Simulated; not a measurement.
Problem. Each is relaxed and computed with plane-wave PAW r²SCAN. Which is the only one with a gap?
A) BP, rock salt
B) SrO, rock salt
C) WC, rock salt
D) SiC, rock salt

Solution. B, SrO, rock salt. SrO: gap 3.80 eV (indirect); BP: metal; SiC: metal; WC: metal. Typed or built starts, not in the databases checked: BP, rock salt. Not the usual ambient phase: BP, rock salt; SiC, rock salt; WC, rock salt. All cells were relaxed under the symmetry of their starts (and spin orders); stability against distortions was not tested throughout. Rows with no word on spin ran without spin polarisation. Spin–orbit coupling is left out wherever it is not named.

Potentials: the earlier of the program's two PAW sets.
